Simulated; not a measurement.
A run. Input:

Input:
```yaml
crystal:
  lattice:
    - [0.0, 2.24495, 2.24495]
    - [2.24495, 0.0, 2.24495]
    - [2.24495, 2.24495, 0.0]
  atoms:
    - { symbol: O, position: [0.25, 0.25, 0.25], spin: 0.0 }
    - { symbol: Co, position: [0.0, 0.0, 0.0], spin: 3.0 }
kpoints:
  mp_grid: { grid: [9, 9, 9] }
basis: { xc_grid: 2 }
hamiltonian:
  xc: pbesol
  pseudopotentials: { paw: { folder: ./paw }, kind: paw }
magnetization: { spin_polarized: true }
scf:
  occupations: { method: gaussian, width: 0.05 }
relax:
  f_tol: 0.02
  max_steps: 150
  cell: {}
output: { eigenvalues: true, populations: true }
```

Output (shortened):

```
Pseudopotential: O, paw, valence charge 6
Pseudopotential: Co, paw, valence charge 17
Functional definition: PBEsol
Crystal: 2 atoms, lattice volume = 22.628 Å³
Basis set: ecut = 420 eV, 459 PW (Γ), exchange–correlation on 48×48×48 points (8 copies of the dense FFT grid, shifted against one another)
Bands: 17, of which v1, the nominal top of the filled ones, is band 12 counted from 1 (11 counted from 0)
Symmetry: 24 space group operations
Space group: F-43m (ITA 216), of the structure as read, at distance tolerance 2.8e-5 Å
k-points: 35 of 729 (time reversal used)
Starting moments: Σ|m| = 3 μB on 1 of 2 sites
Mixer restart at iter 1: flushing history
Mixer restart at iter 4: flushing history
SCF 1 converged in 13 iterations: F = -5652.540978 eV  dr2 = 3.50e-10
relax step   1: F+E_penalty+E_count = -5652.54097775 eV  Δ(F+E_penalty+E_count) = +0.000e0 eV  max|allowed force component| = 1.388e-17 eV/Å  Δτ_max = 0.0000 Å  P = -6.695 GPa  Ω = 22.628 Å³  (13 SCF iters, dr2 threshold 1.00e-7 eV, accepted)
Crystal: 2 atoms, lattice volume = 22.168 Å³
Basis set: ecut = 420 eV, 411 PW (Γ), exchange–correlation on 48×48×48 points (8 copies of the dense FFT grid, shifted against one another)
Starting moments: Σ|m| = 3 μB on 1 of 2 sites; this step starts from the density that it was given
SCF 2 converged in 9 iterations: F = -5652.558872 eV  dr2 = 8.71e-11
relax step   2: F+E_penalty+E_count = -5652.55887167 eV  Δ(F+E_penalty+E_count) = -1.789e-2 eV  max|allowed force component| = 3.123e-17 eV/Å  Δτ_max = 0.0000 Å  P = -4.470 GPa  Ω = 22.168 Å³  energy of the carried Pulay correction = +1.375e-3 eV  (9 SCF …
Crystal: 2 atoms, lattice volume = 21.298 Å³
SCF 3 converged in 10 iterations: F = -5652.580763 eV  dr2 = 2.46e-8
relax step   3: F+E_penalty+E_count = -5652.58076323 eV  Δ(F+E_penalty+E_count) = -2.189e-2 eV  max|allowed force component| = 9.252e-17 eV/Å  Δτ_max = 0.0000 Å  P = -2.793 GPa  Ω = 21.298 Å³  energy of the carried Pulay correction = +4.054e-3 eV  (10 SCF …
Crystal: 2 atoms, lattice volume = 19.992 Å³
Basis set: ecut = 420 eV, 387 PW (Γ), exchange–correlation on 48×48×48 points (8 copies of the dense FFT grid, shifted against one another)
SCF 4 converged in 9 iterations: F = -5652.574245 eV  dr2 = 6.54e-8
relax step   4: F+E_penalty+E_count = -5652.57424477 eV  Δ(F+E_penalty+E_count) = +6.518e-3 eV  max|allowed force component| = 6.939e-17 eV/Å  Δτ_max = 0.0000 Å  P = +6.009 GPa  Ω = 19.992 Å³  energy of the carried Pulay correction = +8.282e-3 eV  (9 SCF …
Crystal: 2 atoms, lattice volume = 20.865 Å³
SCF 5 converged in 13 iterations: F = -5652.585386 eV  dr2 = 1.87e-13
relax step   5: F+E_penalty+E_count = -5652.58538555 eV  Δ(F+E_penalty+E_count) = -4.622e-3 eV  max|allowed force component| = 4.395e-17 eV/Å  Δτ_max = 0.0000 Å  P = +0.356 GPa  Ω = 20.865 Å³  energy of the carried Pulay correction = +5.426e-3 eV  (13 SCF iters, accepted)
Crystal: 2 atoms, lattice volume = 20.913 Å³
SCF 6 converged in 7 iterations: F = -5652.585293 eV  dr2 = 4.50e-9
relax step   6: F+E_penalty+E_count = -5652.58529283 eV  Δ(F+E_penalty+E_count) = +9.272e-5 eV  max|allowed force component| = 5.320e-17 eV/Å  Δτ_max = 0.0000 Å  P = +0.044 GPa  Ω = 20.913 Å³  energy of the carried Pulay correction = +5.272e-3 eV  (7 SCF …
Crystal: 2 atoms, lattice volume = 20.913 Å³
SCF 7 converged in 11 iterations: F = -5652.581731 eV  dr2 = 2.67e-12
relax step   7: F+E_penalty+E_count = -5652.58173129 eV  Δ(F+E_penalty+E_count) = +3.562e-3 eV  max|allowed force component| = 5.089e-17 eV/Å  Δτ_max = 0.0000 Å  P = -0.240 GPa  Ω = 20.913 Å³  stress off target by 2.40e-1 GPa  SCF on the basis re-selected at …
Crystal: 2 atoms, lattice volume = 20.879 Å³
SCF 8 converged in 6 iterations: F = -5652.581865 eV  dr2 = 4.53e-8
relax step   8: F+E_penalty+E_count = -5652.58186503 eV  Δ(F+E_penalty+E_count) = -1.337e-4 eV  max|allowed force component| = 5.551e-17 eV/Å  Δτ_max = 0.0000 Å  P = -0.013 GPa  Ω = 20.879 Å³  energy of the carried Pulay correction = +1.070e-4 eV  (6 SCF …
Crystal: 2 atoms, lattice volume = 20.879 Å³
SCF 9 converged in 8 iterations: F = -5652.581765 eV  dr2 = 5.38e-13
relax step   9: F+E_penalty+E_count = -5652.58176492 eV  Δ(F+E_penalty+E_count) = +1.001e-4 eV  max|allowed force component| = 4.395e-17 eV/Å  Δτ_max = 0.0000 Å  P = -0.016 GPa  Ω = 20.879 Å³  stress off target by 1.60e-2 GPa  SCF on the basis re-selected at …
the relaxation's final electronic state is not compared with the one that a single-point calculation of its input finds at the relaxed geometry …
SCF converged after 8 iterations
Magnetization: 2.1133 μB (12.5567 up, 10.4433 down)
Absolute magnetization: 2.1226 μB (∫|ρ↑−ρ↓|, with the PAW one-centre terms)
Spin contamination: 0.0148 ħ² per cell (⟨S²⟩ above its minimum at these occupations)
Per-site moments (μB) at R_I (Å): [(0.2087351612345665, 0.7807517240018631), (1.7230500853580002, 0.7807517240018631)]
Free energy (F): -5652.581765 eV
Harris-Foulkes:  -5652.581765 eV  (|F-HF|=1.82e-12)
Internal energy: -5652.579347 eV  (E = F + TS)
E sigma→0 (E₀):  -5652.580556 eV
Entropy (-TS):   -0.002418 eV (-1.209 meV/atom)
Fermi energy:    12.378607 eV
--- Per-component energies (eV) ---
  E_band       = -340.444394
  E_kinetic    = 457.273026
  E_local      = -3559.658164  (includes V_loc(G=0)·N_el)
  E_nonlocal   = 494.900430
  E_hartree    = 1537.339395
  E_xc         = -159.885659
  E_vxc        = -205.899605  (∫ρ·V_xc dr)
  E_paw        = -1698.919950  (= ΣΔE_a)
  E_vpaw       = -601.739576  (= ΣTr[D̂ρ^β])
  E_aug_tail   = 0.000651  (compensation charges beyond the density's cutoff)
  E_ewald      = -2723.852783
  E_core_change = 0.223708  (= ΣΔE_core)
  E_smearing   = -0.002418  (= −TS)
  E_closure    = 0.000000  (closes the sum)
  Σ components = -5652.581765   (vs F -5652.581765, Δ=0.00e0)
--- Forces (eV/Å), atoms counted from 1 ---
  atom   1  O      0.00000000     0.00000000     0.00000000
  atom   2  Co     0.00000000     0.00000000     0.00000000
  max |Σ_I F_I| component: 5.09e-17 eV/Å
--- Stress (GPa, compression-positive) ---
       -0.016023       0.000000       0.000000
        0.000000      -0.016023       0.000000
        0.000000       0.000000      -0.016023
  P = ⅓ Tr σ = -0.0160 GPa (-0.160 kbar)
--- Band table (eV; the first three rows and the last of 70) ---
  k-point 0 ↑: bands = ["-83.5098", "-46.9280", "-46.9280", "-46.9280", "-8.3494", "5.7031", "5.7031", "5.7031", "10.3843", "10.3843", "12.6634", "13.1679", "13.1679", "13.1679", "27.2367", "27.2367", "27.2367"]
  k-point 1 ↑: bands = ["-83.5095", "-46.9321", "-46.9287", "-46.9287", "-8.2632", "5.4979", "5.7541", "5.7541", "10.3501", "10.3501", "12.5428", "13.0949", "13.0949", "13.5398", "25.9305", "27.3603", "27.3603"]
  k-point 2 ↑: bands = ["-83.5086", "-46.9423", "-46.9303", "-46.9303", "-8.0410", "5.0972", "5.8778", "5.8778", "10.3059", "10.3059", "11.8321", "12.8756", "12.8756", "14.8449", "23.6532", "27.3991", "27.3991"]
  k-point 34 ↓: bands = ["-81.3081", "-44.8151", "-44.8067", "-44.7983", "-6.9617", "5.6351", "6.3470", "7.0924", "11.0536", "11.7523", "12.2607", "13.1209", "13.6808", "20.3004", "22.8632", "23.8551", "25.4589"]
--- Relaxed structure (7 steps of the walk, 6 accepted, 2 SCFs on fresh bases) ---
  F+E_penalty+E_count = -5652.58176492 eV   max|allowed force component| = 4.395e-17 eV/Å   (the final SCF, on the basis selected at the relaxed cell)
  cell:  # Å, volume = 20.8788 Å³
    - [0.0, 2.1855380267769218, 2.1855380267769218]
    - [2.1855380267769218, 0.0, 2.1855380267769218]
    - [2.1855380267769218, 2.1855380267769218, 0.0]
  atoms:
    - { symbol: O, position: [0.25, 0.25, 0.25] }
    - { symbol: Co, position: [0.0, 0.0, 0.0] }
--- Löwdin populations: 2 sites ---
  site symbol       q [e]    m [muB]
     0      O      6.8453     0.3032
     1     Co     15.9810     1.8099
  spilling = 0.007554 (of n_electrons = 23.000000)
```

Cost: very roughly 70 core-seconds on shared cores.

Space group F-43m (zinc blende). The start of the workflow was typed in or built on a structure type; the Crystallography Open Database copy checked does not list it. It is not the phase usual at ambient conditions (space group No. 225). The cell was relaxed with PBEsol under the symmetry of its start; whether a distortion lowers the energy is not shown. The run shown is ferromagnetic. At its relaxed cell an antiferromagnetic order is lower in energy, chosen from 3 collinear starts compared on coarse meshes (ties went to the first, and starts can fall back to one state), not a proven ground state. No Hubbard U is applied.

Potentials: the earlier of the program's two PAW sets. The files were generated under PBE; for other functionals the program regenerates the frozen cores, and for LDA and PBEsol the local potential too.

The program is a plane-wave DFT code.
